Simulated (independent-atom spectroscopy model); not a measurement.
**CaCo₂Ge₂: electron backscattering and penetration**

Material: CaCo₂Ge₂, density 6.308 g/cm³ (from a DFT-relaxed cell). Monte Carlo simulation with 6000 electron tracks, free-atom Dirac elastic cross sections and the Joy-Luo stopping power; no straggling, secondaries or channelling.

Beam tilt 0° from the normal.

```tsv
beam (keV)	backscatter coefficient	mean exit energy / beam energy	depth holding 99 % of tracks (nm)	median deposition depth (nm)	radius holding 90 % of exits (nm)
15	0.28	0.68	900	280	520
30	0.29	0.69	2900	910	1600
50	0.29	0.69	6600	2100	4100
```

Run: 3.3 s of CPU time on 1 thread of Intel(R) Xeon(R) Processor @ 2.60GHz (shared host), peak memory 0.87 GiB.
